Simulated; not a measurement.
# Al₄Co₃Ni and its competing phases

Method: DFT PBE, scalar-relativistic, plane waves, PAW. All cells share a 420 eV cutoff and Γ-centred k meshes spaced at most about 0.3 Å⁻¹ (about 0.25 or finer for metals, 2π included). Spin is collinear in cells that carry moments; the others ran without spin or lost their moments.

Energies over the elements count from the elements' standard structures at the same level, with no fitted energy shifts.

Temperature and zero-point effects are left out. The k mesh leaves some 4 meV/atom of noise in the energy of each metallic cell. Another magnetic order may lie lower.

The competitors are the elements and 18 reference phases of this chemical system (from databases or known types, among them Al2CoNi, Al3Co, Al3Ni, Al3Ni2, Al3Ni5, Al4Ni3, Al5Co2, Al9Co2), relaxed at the same level; some compounds that the Crystallography Open Database lists (Al13Co4) aren't among them, so the margin is a lower bound.

The candidate was reached from: Ni/Co ordered on a cell of AlNi.

Space group Im-3m (No. 229). a = 5.731 Å, b = 5.731 Å, c = 5.731 Å, α = 90.00°, β = 90.00°, γ = 90.00°
| atom | site | symmetry | x | y | z |
| --- | --- | --- | --- | --- | --- |
| Al | 8c | .-3m | 0.2500 | 0.7500 | 0.2500 |
| Ni | 2a | m-3m | 0.0000 | 0.0000 | 0.0000 |
| Co | 6b | 4/mm.m | 0.0000 | 0.5000 | 0.0000 |

Question: Into what would it decompose?

Answer: Its formation energy is -0.593 eV/atom. The lowest competing mixture at this composition is this:

| phase | space group | source | share of atoms | ΔE_f (eV/atom) |
| --- | --- | --- | --- | --- |
| AlCo | Pm-3m (No. 221) | Materials Project | 0.7500 | -0.592 |
| AlNi | P4/mmm (No. 123) | Materials Project | 0.2500 | -0.653 |

The mixture lies at -0.607 eV/atom, and the candidate lies at least 14 meV/atom above it. The candidate matches no cell in the subsets of the Crystallography Open Database and the Materials Project at hand. Whether it is a true minimum wasn't tested by phonons. It carries parallel moments up to 0.3 μB.
